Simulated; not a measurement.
SiTe in space group P4/nmm (No. 129; Si on 2c, Te on 2a), plane-wave PAW PBE+D3(BJ), all energies at zero smearing, with the estimated change up to a 700 eV cutoff added, with one set of potentials and settings (totals compare only within such a set). Cell of 4 atoms (2 Si, 2 Te): -15231.338 eV.

```csv
element,reference phase,E (eV/atom)
Si,"Fd-3m, 2 atoms in the cell",-636.1212
Te,"P3_221, 3 atoms in the cell",-6980.3969
```

Formation energy per atom, worked out: (-15231.338 − 2×(-636.1212) − 2×(-6980.3969))/4 = 0.425 eV/atom (41 kJ per mol of atoms), at 0 K, without zero-point energy or fitted corrections.

The start of the workflow was typed in or built on a structure type; neither database checked (COD, Materials Project) lists it. Its standing as an ambient phase is unchecked. The cell was relaxed with PBE+D3(BJ) under the symmetry of its start; whether a distortion lowers the energy is not shown. The volume moved by -15 % from the start of the relaxation. Its formation energy is positive at this level, so the cell may be metastable or incomplete. The references are the lowest solids computed at this level, not always the standard phases. Scalar-relativistic: spin–orbit coupling is off unless named, which matters more the heavier the elements.

Potentials: the later of the program's two PAW sets.
